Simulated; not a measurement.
## The Ca–Ni system

Method: DFT PBE, scalar-relativistic, plane waves, PAW. All cells share a 420 eV cutoff and Γ-centred k meshes spaced at most about 0.3 Å⁻¹ (about 0.25 or finer for metals, 2π included). Spin is collinear in cells that carry moments; the others ran without spin or lost their moments.

Formation energies are uncorrected and refer to the elements' standard structures at the same level.

These are static total energies at zero pressure. The k mesh leaves some 4 meV/atom of noise in the energy of each metallic cell. A magnetic state wasn't ruled out in cells without spin, among them Ca3Ni P6_3/mmc, CaNi Pm-3m, CaNi2 Fd-3m. The magnetic state reached may not be the lowest.

Database cells and invented structures were relaxed alike (other known phases may be missing); the table has the lowest at each composition. Materials Project cells can be hypothetical.

| phase | lowest structure | reached from | V (Å³/atom) | ΔE_f (eV/atom) | above hull (eV/atom) | gap on mesh (eV) | sum of site moments (μB/atom) |
| --- | --- | --- | --- | --- | --- | --- | --- |
| Ca3Ni | P6_3/mmc (No. 194) | Ni3Sn (D0_19) type (P6_3/mmc) | 35.0 | 0.156 | 0.227 | 0.00 | - |
| CaNi | Pm-3m (No. 221) | a Materials Project cell | 20.1 | 0.032 | 0.175 | 0.00 | - |
| Ca3Ni5 | Im-3m (No. 229) | random cell | 16.9 | 0.201 | 0.380 | 0.00 | - |
| CaNi2 | Fd-3m (No. 227) | a Materials Project cell | 15.5 | -0.190 | 0.000 | 0.00 | - |
| CaNi3 | R-3m (No. 166) | a Materials Project cell | 14.6 | -0.166 | 0.000 | 0.00 | 0.24 |
| Ca2Ni7 | R-3m (No. 166) | a Materials Project cell | 14.4 | -0.148 | 0.000 | 0.00 | 0.29 |
| CaNi5 | P6/mmm (No. 191) | a Materials Project cell | 13.8 | -0.110 | 0.001 | 0.00 | 0.41 |

On the hull of the phases computed: CaNi2, CaNi3, Ca2Ni7. The deepest is CaNi2 at -0.190 eV/atom. Within 10 meV/atom of the hull, too near to call: CaNi3, Ca2Ni7, CaNi5.

CaNi in this cell would release 175 meV/atom by parting into 25.0 % Ca + 75.0 % CaNi2 (shares of atoms). Ca3Ni in this cell would release 227 meV/atom by parting into 62.5 % Ca + 37.5 % CaNi2 (shares of atoms). Ca3Ni5 in this cell would release 0.38 eV/atom by parting into 6.2 % Ca + 93.8 % CaNi2 (shares of atoms). Some structure types and database cells were kept out of the candidates from the start, so a known form may be missing.
